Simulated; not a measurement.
The current through a thin insulator falls as exp(−2kd), with k the slowest decay constant of states in the gap.

sapphire serves as the reference. The Fermi level is put at mid-gap. Of the planes computed for each crystal, the one with the slowest decay is listed. Wanted: the thickness for 4 decades of attenuation, and how many decades a 1.5 nm film gains over the reference.

Methods, by column (unnamed code with an older set of its potentials): plane, in the cell as filed, gap, decay constant k, slowest state: r²SCAN, complex band structure, on cells taken as filed or relaxed beforehand.

Not checked to be the ambient phase: LiNbO2 (P6₃/mmc, hP8); ScCuO2 (P6₃/mmc, hP8); CsAlF4 (P-62m, hP18). Cells under pressure at the level used (negative: too large): LiNbO2 (P6₃/mmc, hP8) −5 GPa, sapphire −7 GPa. Spin–orbit coupling is left out unless named; no shift is given for LiNbO2 (P6₃/mmc, hP8), CsAlF4 (P-62m, hP18).

The figures follow from the printed values by these rules: decades per nm = 2k × 10 Å/ln 10 = 8.686 k; thickness = 4/(decades per nm); extra decades of a 1.5 nm film = 1.5 × (row − reference).

| crystal | plane, in the cell as filed | gap on the mesh (eV) | k at mid-gap (1/Å) | planes computed | slowest state | decades per nm | thickness (nm) | decades beyond the reference |
|---|---|---|---|---|---|---|---|---|
| LiNbO2 (P6₃/mmc, hP8) | (100) | 1.79 | 0.262 | 3 | at Γ | … | … | … |
| ScCuO2 (P6₃/mmc, hP8) | (100) | 2.57 | 0.272 | 2 | at Γ | 2.363 | 1.69 | −1.6 |
| sapphire (α-Al2O3), reference | (100) | 6.76 | 0.394 | 1 | at Γ | 3.422 | 1.17 | 0.0 |
| CsAlF4 (P-62m, hP18) | (100) | 8.12 | 0.542 | 1 | at Γ | … | … | … |

Task: Fill in the missing entries.

Result: 
- CsAlF4 (P-62m, hP18): decades per nm: 8.686 × 0.542 = 4.708; thickness: 4/4.708 = 0.85 nm; decades beyond the reference: 1.5 × (4.708 − 3.422) = 1.9.
- LiNbO2 (P6₃/mmc, hP8): decades per nm: 8.686 × 0.262 = 2.276; thickness: 4/2.276 = 1.76 nm; decades beyond the reference: 1.5 × (2.276 − 3.422) = −1.7.

By decades per nm (highest first): CsAlF4 (P-62m, hP18) (4.708 ± 0.28), sapphire (3.422 ± 0.21), ScCuO2 (P6₃/mmc, hP8) (2.363 ± 0.14) ≈ LiNbO2 (P6₃/mmc, hP8) (2.276 ± 0.14). The ± follows from allowances picked for this note (decay constant k 6 %), carried to first order and added in quadrature; ≈ joins neighbours closer than their two ± added in quadrature. 1 of the 3 others clearly beat the reference on this figure.

The gaps are the functional's own, as a rule smaller than measured ones, and k shrinks with them; planes not computed could decay more slowly; interface matching and symmetry filtering by the electrodes are not included. Where several phases of a formula are at hand, those over 0.1 eV/atom above the lowest were not drawn (by r²SCAN where it compared them, else by the largest value; a layered or molecular lowest phase counts only with a dispersion term); other phases could lie lower still. Crystals of Pb, Bi, Tl or Hg, those whose gap spin–orbit coupling moves by over 0.3 eV, and those of Te, I or Sb with no such test at hand were not drawn. Rows were sampled with a lean to familiar crystals, related or not, whatever their agreement with measurement; tables with many equal figures were not kept. Limits of the draw: gap over 1 eV, no layered crystals, primitive or conventional cells alone; no unfamiliar magnets, and cubic perovskites only if shown or known to be stable. As a rule kept out of such tables: 4f compounds, open-shell compounds run without a Hubbard term, cells found unstable in the tests at hand, cells close to a higher symmetry, and runs set to a pressure or over 12 % in volume from the crystal's fullest run.
